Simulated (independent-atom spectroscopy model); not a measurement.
K₂CuCl₂F₂: ion backscattering

Material: K₂CuCl₂F₂, density 2.775 g/cm³ (from a DFT-relaxed cell). Simulated ion backscattering from a thin film (Rutherford cross sections with L'Ecuyer screening, mean atomic weights, no energy loss or resonances); ideal resolution, and atoms about as light as the ion give no peak.

Conditions: 2 MeV ⁴He ions, scattering angle 165°.

```tsv
energy (keV)	assignment	relative intensity	kinematic factor	cross section (b/sr)
862	F	17.8	0.4312	0.0994
1281	Cl	67.7	0.6403	0.377
1335	K	84.9	0.6677	0.473
1561	Cu	100.0	0.7804	1.11
```

Question: How do the shares of the listed intensity compare with the atomic fractions?

Answer: Cu: 37.0 % of the intensity, 14.3 % of the atoms; K: 31.4 % of the intensity, 28.6 % of the atoms; Cl: 25.0 % of the intensity, 28.6 % of the atoms; F: 6.6 % of the intensity, 28.6 % of the atoms. The Rutherford cross section grows roughly as Z².
